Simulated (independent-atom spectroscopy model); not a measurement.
## Neutron scattering length density of Ga₃Co

Material: Ga₃Co, density 7.134 g/cm³ (from a cell in the Crystallography Open Database). Calculated from tabulated bound coherent scattering lengths (real part) and cross sections, with absorption scaled as 1/v; nuclear scattering only.

Wavelength 1 Å.

- Scattering length density: 3.90 × 10⁻⁶ Å⁻²
- Critical q: 0.0140 Å⁻¹
- Absorption coefficient: 0.405 cm⁻¹
- Incoherent coefficient: 0.0846 cm⁻¹
- N × coherent cross section (no crystal structure): 0.333 cm⁻¹
- 1/e length, absorption and incoherent: 20.4 mm
- X-ray scattering length density at Cu Kα (rₑNΣf₁, Henke): 51.4 × 10⁻⁶ Å⁻²
